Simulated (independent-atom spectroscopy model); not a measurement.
Calculated for a thin film: kinematic factor at the mean atomic weight, Rutherford cross section in the laboratory frame with L'Ecuyer screening, area = atoms × cross section. Energy loss, isotope splitting and nuclear resonances are left out, resolution is ideal, and atoms about as light as the ion give no peak. Conditions: 2 MeV ⁷Li ions, scattering angle 150°.

**Question.** Which composition gives this spectrum?

| energy (keV) | relative intensity |
| --- | --- |
| 1372 | 4.5 |
| 1434 | 43.5 |
| 1730 | 100.0 |

In this model the signal per atom, relative to the largest, is 0.180 for the peak at 1372, 0.218 for the peak at 1434, 1.00 for the peak at 1730.

A. Ta₂Ga₃Se₈
B. Ta₄GaSe₈
C. Ta₃Ga₂Se₁₆
D. Ta₃Ga₃Se₇

**Answer.** B. Assignments: 1372 Ga, 1434 Se, 1730 Ta. Intensity over signal per atom gives Ga 4.5/0.180 ≈ 25, Se 43.5/0.218 ≈ 200, Ta 100.0/1.00 ≈ 100, in the ratio 1 : 8 : 4.
